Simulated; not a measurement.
Polymorphs of Ge, each relaxed with plane-wave PAW LDA:

A: diamond (Fd-3m)
a = b = c = 5.6214 Å, α = β = γ = 90.00°

```json
[
 {"atom": "Ge", "site": "8b", "symmetry": "-43m", "x": "0.5000", "y": "0.5000", "z": "0.5000"}
]
```

B: P6_3/mmc
a = b = 3.959 Å, c = 6.532 Å, α = β = 90.00°, γ = 120.00°

```json
[
 {"atom": "Ge", "site": "4f", "symmetry": "3m.", "x": "0.6667", "y": "0.3333", "z": "0.0629"}
]
```

### Question
Put the candidates in order of energy per atom at 0 K, lowest first, for LDA.

### Answer
A (+0 meV/atom), B (+16 meV/atom)

Not the usual ambient phase: B. All cells were relaxed under the symmetry of their starts (and spin orders); stability against distortions was not tested throughout. Scalar-relativistic: spin–orbit coupling is off unless named, which matters more the heavier the elements.

Energies hold the estimated change up to a 700 eV cutoff; steps of a few meV lie near the error of the meshes.

Potentials: the earlier of the program's two PAW sets. The files were generated under PBE; for other functionals the program regenerates the frozen cores, and for LDA and PBEsol the local potential too.
